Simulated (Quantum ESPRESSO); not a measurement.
```
CELL_PARAMETERS angstrom
     -2.00446     2.00446     6.77646
      2.00446    -2.00446     6.77646
      2.00446     2.00446    -6.77646
ATOMIC_POSITIONS crystal
  K  0.64392 0.64392 0.00000
  K  0.35608 0.35608 0.00000
  Mg 0.00000 0.00000 0.00000
  H  0.00000 0.50000 0.50000
  H  0.50000 0.00000 0.50000
  H  0.85195 0.85195 0.00000
  H  0.14805 0.14805 0.00000
```
The cell comes from the Materials Project (a computed structure). It is K2MgH4 in I4/mmm; whether this form has been observed was not checked. Stability against distortions was not tested.

A lattice sum over point charges, one formal value an element (K +1, Mg +2, H -1), with no Sternheimer factor, costs far less than a self-consistent run. Taken along the main axis of each site's self-consistent tensor, it gives:

| site | V along that axis, point charges (a.u.) |
|---|---|
| Mg (atom 3) | -0.003 |
| H1 (atoms 4, 5) | 0.097 |
| H2 (atoms 6, 7) | 0.049 |

Q: How do the values of the PAW reconstruction of the field gradient on a scalar-relativistic PBE ground state (a modified build of Quantum ESPRESSO, JTH datasets) compare?

A: 
```json
[
 {"site": "Mg", "Vzz, PAW (a.u.)": "-0.059", "PAW over point charges": "17"},
 {"site": "H1", "Vzz, PAW (a.u.)": "0.050", "PAW over point charges": "0.5"},
 {"site": "H2", "Vzz, PAW (a.u.)": "0.025", "PAW over point charges": "0.5"}
]
```
  Cores are frozen. Against all-electron runs on small test molecules, this scheme's |Vzz| missed by −3 to +1 % on H. Mg had no test against all-electron runs.
